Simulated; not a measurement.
Relaxed-ion elastic tensor of AgPt (L1₀ or tetragonal B2, P4/mmm) in GPa (Voigt order), PBEsol (plane waves, PAW); density 15.99 g/cm³, 15.73 Å³ per atom.

```
 322   115   156   0.0   0.0   0.0
 115   322   156   0.0   0.0   0.0
 156   156   225   0.0   0.0   0.0
 0.0   0.0   0.0  57.6   0.0   0.0
 0.0   0.0   0.0   0.0  57.6   0.0
 0.0   0.0   0.0   0.0   0.0  17.0
```

Problem. Is the crystal mechanically stable?

Solution. Yes: the smallest eigenvalue of C is 17.0 GPa.

Problem. Work out the Voigt, Reuss and Hill averages.

Solution. K_V = 192, K_R = 189, K_H = 190; G_V = 55.9, G_R = 39.6, G_H = 47.7 GPa.

Problem. Give Young's modulus, Poisson's ratio, Pugh's ratio and the universal anisotropy index.

Solution. E = 9KG/(3K + G) = 132 GPa; ν = 0.38; K/G = 3.99 (ductile by the Pugh limit of 1.75); A_U = 5G_V/G_R + K_V/K_R − 6 = 2.08.

Problem. Estimate the sound speeds and the Debye temperature.

Solution. v_l = √((K + 4G/3)/ρ) = 3980 m/s, v_t = √(G/ρ) = 1730 m/s, mean 1950 m/s; Θ = (h/k)(3n/4πV)^(1/3) v_m = 232 K.

Problem. How much does each axis shrink under pressure?

Solution. Linear compressibilities β_i = Σ_j S_ij (j = 1 to 3): x 1.4, y 1.4, z 2.5 per TPa.

The start of the workflow was typed in or built on a structure type; neither database checked (COD, Materials Project) lists it. Its standing as an ambient phase is unchecked. The PBEsol relaxation kept the symmetry of its start; its stability against distortions is not shown here. The run is not spin-polarised. As this level gives no gap, shear constants depend on the k-mesh and smearing (Fermi–Dirac, 0.1 eV here). On the denser mesh and wider smearing of the elastic run this cell carries a stress of 0.4 GPa. Scalar-relativistic: spin–orbit coupling is off unless named, which matters more the heavier the elements.

Potentials: the earlier of the program's two PAW sets. The files were generated under PBE; for other functionals the program regenerates the frozen cores, and for LDA and PBEsol the local potential too.
